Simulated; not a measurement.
RbMnSe₂ (I-4m2), DFT, PBEsol, PAW with the program's default frozen-core files, scalar-relativistic.

Command: `dft run input.yaml --threads 2 --pin off --max-ram 6144MiB --backend cpu --events-out ev --progress --plain --runs-dir out`

```yaml
crystal:
  lattice:
    - [-2.021789, 2.021789, 7.067076]
    - [2.021789, -2.021789, 7.067076]
    - [2.021789, 2.021789, -7.067076]
  atoms:
    - { symbol: Rb, position: [0.0, 0.0, 0.0] }
    - { symbol: Mn, position: [0.25, 0.75, 0.5], spin: 23.0 }
    - { symbol: Se, position: [0.652579, 0.652579, 0.0] }
    - { symbol: Se, position: [0.347421, 0.347421, 0.0] }
magnetization:
  spin_polarized: true
  initial_magnetization: 23.0
  spin_locking: { lock_magnetization: hard }
kpoints:
  mp_grid: { grid: [10, 10, 10] }
scf:
  occupations: { method: fermi_dirac, width: 0.05 }
  max_iter: 50
  lower_state_search: "off"
hamiltonian:
  xc: pbesol
  pseudopotentials: { kind: paw }
output:
  forces: true
  stress: true
  eigenvalues: true
```

Output:

```
Warning: output.stress: scf.convergence.dr2_threshold = 1e-7 eV (the SCF's general default) is looser than the 4e-10 eV advised for a printed stress (1e-10 eV for each atom of the cell: 4). What an SCF threshold leaves in a stress goes as its square root, and in the free energy as the threshold itself, and one threshold admits the most on a small cell: of the crystals measured, under no hybrid fun …
basis.fft_grid_basis auto: the FFT boxes are laid along the combinations [[1, 0, 1], [0, 1, 1], [0, 0, 1]] of the cell's own vectors, 4.044, 4.044 and 7.624 Å long. The dense box has 30×30×54 points. Along the cell's own vectors, as sized, it would have 54×54×54, 3.24 times as many. Of the 8 symmetry operations that the crystal satisfies within crystal.symmetry.tolerance (time reversal apart; of a …
Engine: dft
Pseudopotentials: kind: paw
Pseudopotential: Rb, paw, valence charge 9, recommended cutoff 420 eV (normal), Rb.paw
Pseudopotential: Mn, paw, valence charge 15, recommended cutoff 420 eV (normal), Mn.paw
Pseudopotential: Se, paw, valence charge 16, recommended cutoff 420 eV (normal), Se.paw
Functional definition: PBEsol
  exchange = pbesol_x
  correlation = pbesol_c
Crystal: 4 atoms, lattice volume = 115.550 Å³
Basis set: ecut = 420 eV, 2251 PW (Γ), FFT grids on a1+a3, a2+a3, a3, exchange–correlation on 60×60×108 points (8 copies of the dense FFT grid, shifted against one another)
Bands: 48, of which v1, the nominal top of the filled ones, is band 28 counted from 1 (27 counted from 0)
Symmetry: 8 space group operations
Space group: I-4m2 (ITA 119), of the structure as read, at distance tolerance 4.9e-5 Å
Magnetic group: BNS 119.315 (UNI 975), of the structure as read, at distance tolerance 4.9e-5 Å
k-points: 102 of 1000 (time reversal used)
Non-local potential: Rb, projectors of the file, l = 0: 3, l = 1: 2, l = 2: 2
Non-local potential: Mn, projectors of the file, l = 0: 3, l = 1: 2, l = 2: 3, l = 3: 1
Non-local potential: Se, projectors of the file, l = 0: 2, l = 1: 2, l = 2: 3, l = 3: 1
PAW form: soft (Blöchl's): semilocal exchange-correlation on the pseudo side does not see the compensation charge
PAW frozen core: Rb, regenerated for the run's functional, and the local potential with it (the file was generated under x = pbe(κ = 0.804, μ = 0.2195149727645171), c = pbe(β = 0.06672455060314922))
PAW frozen core: Mn, regenerated for the run's functional, and the local potential with it (the file was generated under x = pbe(κ = 0.804, μ = 0.2195149727645171), c = pbe(β = 0.06672455060314922))
PAW frozen core: Se, regenerated for the run's functional, and the local potential with it (the file was generated under x = pbe(κ = 0.804, μ = 0.2195149727645171), c = pbe(β = 0.06672455060314922))
PAW one-centre angular grid: Rb, 110 points (default); XC on 64 Gauss nodes
PAW one-centre angular grid: Mn, 590 points (default); XC on 64 Gauss nodes
PAW one-centre angular grid: Se, 590 points (default); XC on 64 Gauss nodes
Initial density: superposition of atomic densities (chi_scale 0.1, normalization cell, long waves kept (reshape's long-wave potential 0.07 eV rms))
Starting moments: Σ|m| = 23 μB on 1 of 4 sites
Initial wavefunctions: pseudopotential atomic-orbital guess
Functional: x = pbesol(κ = 0.804, μ = 0.12345679012345678), c = pbesol(β = 0.046)
SCF iter   1: F=—  HF=-17813.094911 eV  |F-HF|=—  |Δ(HF+E_count)|=         —  Δρ=3.33e-1 (↑2.72e-1 ↓3.33e-1)  dr2=4.26e1  dr2_m=9.44e1  M=23.000 μB ∫|m|=23.304 μB  β_m=0.30  ethr=3.10e-3  ⟨swp⟩=11.5  Hψ=50663  notcnv=0  defer=22
preconditioner: auto → Kerker (q_TF=auto, 2.418 Å⁻¹)  [metal: Δε(μ)=0.001 eV  Ē_g=n/a eV  σ=0.050 eV  W_gap=0.01  n_scr=32 (ndim 8)  ℏωp=15.3 eV  f_vac=0.000  D(μ)=8.19/eV (n_scr^D=104)]
[...]
Entropy (-TS):   -0.057009 eV (-14.252 meV/atom)
Fermi energy:    3.172992 (↑ 12.529344, ↓ -6.183360) eV
--- Per-component energies (eV) ---
  E_band       = -1284.546631
  E_kinetic    = 761.544714
  E_local      = -9062.451758  (includes V_loc(G=0)·N_el)
  E_nonlocal   = -760.972295
  E_hartree    = 4086.011186
  E_xc         = -442.548008
  E_vxc        = -472.673940  (∫ρ·V_xc dr)
  E_paw        = -7588.446984  (= ΣΔE_a)
  E_vpaw       = 77.986588  (= ΣTr[D̂ρ^β])
  E_aug_tail   = -0.001163  (compensation charges beyond the density's cutoff)
  E_ewald      = -4837.552181
  E_core_change = 2.310222  (= ΣΔE_core)
  E_smearing   = -0.057009  (= −TS)
  E_closure    = -0.000000  (closes the sum)
  Σ components = -17842.163277   (vs F -17842.163277, Δ=0.00e0)
--- Forces (eV/Å), atoms counted from 1 ---
  atom   1  Rb    -0.00000000     0.00000000     0.00000000
  atom   2  Mn     0.00000000    -0.00000000    -0.00000000
  atom   3  Se     0.00000000     0.00000000    -5.56002452
  atom   4  Se     0.00000000     0.00000000     5.56002452
  max |Σ_I F_I| component: 8.88e-16 eV/Å
--- Stress (GPa, compression-positive) ---
       37.983555       0.000000       0.000000
        0.000000      37.983555       0.000000
        0.000000       0.000000      34.240951
  P = ⅓ Tr σ = 36.7360 GPa (367.360 kbar)
--- Band table (eV; the first three rows and the last of 204) ---
  k-point 0 ↑: bands = ["-75.8816", "-44.8323", "-44.8323", "-44.8063", "-44.7078", "-44.6808", "-44.6807", "-44.6753", "-44.6630", "-44.6630", "-44.6570", "-44.6504", "-44.6504", "-44.6440", "-26.2921", "-10.2279", "-9.9918", "-9.3183", "-9.3183", "-9.2135", "-0.2885", "-0.0369", "-0.0369", "0.5479", "1.9669", "1.9669", "2.5618", "2.8344", "4.5255", "4.5808", "4.5808", "6.7518", "8.2894", "9.3081 …
  k-point 1 ↑: bands = ["-75.8816", "-44.8308", "-44.8301", "-44.8052", "-44.7079", "-44.6811", "-44.6811", "-44.6778", "-44.6665", "-44.6619", "-44.6573", "-44.6512", "-44.6487", "-44.6440", "-26.2895", "-10.1976", "-9.9540", "-9.3367", "-9.3161", "-9.2436", "-0.2845", "-0.0675", "-0.0426", "0.5782", "1.6313", "1.9289", "2.6802", "2.8480", "4.3250", "4.3864", "4.4381", "7.2904", "8.7463", "9.5457 …
  k-point 2 ↑: bands = ["-75.8815", "-44.8265", "-44.8239", "-44.8025", "-44.7080", "-44.6857", "-44.6827", "-44.6795", "-44.6736", "-44.6605", "-44.6575", "-44.6536", "-44.6462", "-44.6440", "-26.2828", "-10.1097", "-9.8551", "-9.3846", "-9.3190", "-9.3169", "-0.5447", "-0.0625", "0.1480", "0.6800", "1.0771", "1.8427", "2.6202", "2.9977", "3.8020", "4.0944", "4.1964", "8.2955", "9.7037", "9.9756" …
  k-point 101 ↓: bands = ["-70.6165", "-44.2115", "-44.2109", "-44.2078", "-44.2078", "-44.1812", "-44.1811", "-44.1568", "-44.1566", "-44.1550", "-44.1550", "-39.5707", "-39.5707", "-39.5558", "-21.6921", "-6.7275", "-6.2254", "-4.6858", "-4.5863", "-4.5863", "3.7904", "4.0394", "4.0394", "4.0770", "5.6448", "5.6448", "7.5000", "7.6652", "8.4615", "9.1786", "9.1786", "11.2940", "11.4327", "12.292 …
```

Task: What is wrong with this input?

Result: The held moment exceeds what the valence shells can carry, so semicore states are emptied in one spin channel; any energy it gives is meaningless.

Time and hardware: the run behind this (4 atoms in its input) needed 2 min of wall time on 2 threads of Arm Neoverse V1, with a peak memory of 0.92 GiB. The host was shared with other jobs. The program was a development build.
